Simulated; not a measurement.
## AcOsSi3 (space group I4mm, from a cell of LaSi3Os)

The computed numbers are results of PBE, scalar-relativistic (no spin polarisation) in a plane-wave PAW code at 600 eV, 10×10×10 k-mesh, Gaussian smearing of 0.05 eV; PAW files: the program's generated set soft_2.

```yaml
crystal:
  lattice:
    - [-2.18834, 2.18834, 5.04102]
    - [2.18834, -2.18834, 5.04102]
    - [2.18834, 2.18834, -5.04102]
  atoms:
    - { symbol: Ac, position: [0.00167, 0.00167, 0.00000] }
    - { symbol: Os, position: [0.65543, 0.65543, 0.00000] }
    - { symbol: Si, position: [0.41714, 0.41714, 0.00000] }
    - { symbol: Si, position: [0.25988, 0.75988, 0.50000] }
    - { symbol: Si, position: [0.75988, 0.25988, 0.50000] }
```

This is a trial structure made by placing the elements on a prototype's sites, so it needn't be the stable form.

Path: Γ–X–P–N–Γ–M–S | S0–Γ | X–R | G–M, with Γ = (0.000, 0.000, 0.000), X = (0.000, 0.000, 0.500), P = (0.250, 0.250, 0.250), N = (0.000, 0.500, 0.000), M = (0.500, 0.500, -0.500), S = (0.297, 0.703, -0.297), S0 = (-0.297, 0.297, 0.297), R = (-0.094, 0.094, 0.500), G = (0.500, 0.500, -0.094) in reciprocal vectors of the calculation's cell.

Problem. Is it a metal or an insulator, and if it has a gap, where are the band edges on this path?

Solution. A metal: bands cross the Fermi level.

Bands as a text map, energy in eV from the Fermi level (dashes), each leg drawn with the same width:
```
  2.86 |**  ***          *       ******      **  *  ** *****         * *  *  
  2.57 |   * * ****       *            *     * ** **  *     *******     * *  
  2.29 |           ***     ****         *  ** ****     **          ***   * **
  2.00 | **           ***      ****      **  ****        *            *   *  
  1.71 |*                *         ***   * ** ****        **             * **
  1.43 |    *                         ***    *    **                   **    
  1.14 |                  *            *******  *   *                    ****
  0.86 |                   ***        *       ** *                      *    
  0.57 |   *                  **     *        **  ** *                  *    
  0.29 |***                     *****        *      * *   **            ***  
  0.00 |------------------*********-------***---*------*-*-------------*---**
 -0.29 | ***             *               *           * ***            **     
 -0.57 |*****                     ***            *    * ****       *** **    
 -0.86 |    *******     * ****** **  ** *         **** **   *******  **  *   
 -1.14 |  * ********** * *     ***     *               *    *********     *  
 -1.43 |   ***     ************       * **  *****     *            ***     * 
 -1.71 |**    *  *********   *********    *****  ***** * ***  *********    **
 -2.00 |************** ******  *************** ****** ********         ******
 -2.29 |  *    *********    ***  **    *      *      *****  ************* *  
 -2.57 | * *  ******   **       *  *  *        ****** *     ***  **          
 -2.86 |*     *         ***    *    **          *    *    **   *******   *   
 -3.14 |  * **           * ****  *               ****   *            *  *    
 -3.43 | * **             ******* **  **        **** *** *            **     
 -3.71 |*  * *       ****   ***     **  *** ****    *     **           ***** 
 -4.00 |  *       ***    ***   **       ******       **               *   ***
 -4.29 |**    ****         **** ********      ******** ***************   *   
 -4.57 | *                *       **                    **           ****    
 -4.86 |  **             *                                        ***        
        Γ      X      P      N      Γ      M      SS       ΓX      RG       M
```

The calculation's cell holds 49 valence electrons, an odd number. Without magnetic order each band takes two, so one stays part-filled and the crystal must be a metal. (Only strong correlation, outside this picture, could make a Mott insulator of it.)

Scalar-relativistic only: spin–orbit splittings of the heavy atoms' levels are missing. Spin polarisation wasn't tried.

Time and hardware: the PBE single point behind this (5 atoms in its input) needed 4 min of wall time on 4 threads (processor not recorded). Launch command: `dft run input.yaml --threads 4 --pin off --max-ram 6144MiB --backend cpu --events-out ev --progress --plain --runs-dir out`. The program was a development build.
